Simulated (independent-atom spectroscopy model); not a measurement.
Simulated: angle-resolved photoelectron peak ratio of a uniform film on a substrate, with effective attenuation lengths from TPP-2M inelastic mean free paths (nominal band gaps) corrected for elastic scattering by the single-scattering albedo, Dirac-Hartree-Slater cross sections, magic-angle geometry in the dipole approximation. Angles are from the surface normal. Film Sn (7.18 g/cm³) on MgO (3.58 g/cm³), photon energy 1486.7 eV, peaks Sn 3d5/2 (film) and Mg 1s (substrate).

Attenuation lengths: 1.77 nm for the film peak in the film, 0.554 nm for the substrate peak in the film and 0.545 nm in the substrate.

Task: The model is R = R∞·[1 − exp(−d/(L_f cos θ))]/exp(−d/(L_s cos θ)), with L_f and L_s the lengths of the film and substrate peaks in the film, and R∞ = 2.813 the ratio of the two bulk signals. How thick is the film?

```
emission angle (°)  film/substrate ratio
                 0                  56.9
                10                  60.5
                20                  73.4
                30                   104
                40                   186
                45                   279
```

Result: d = 1.9 nm. At normal emission 1 − exp(−d/L_f) = 0.657 and exp(−d/L_s) = 0.0325, which gives R ≈ 56.9.
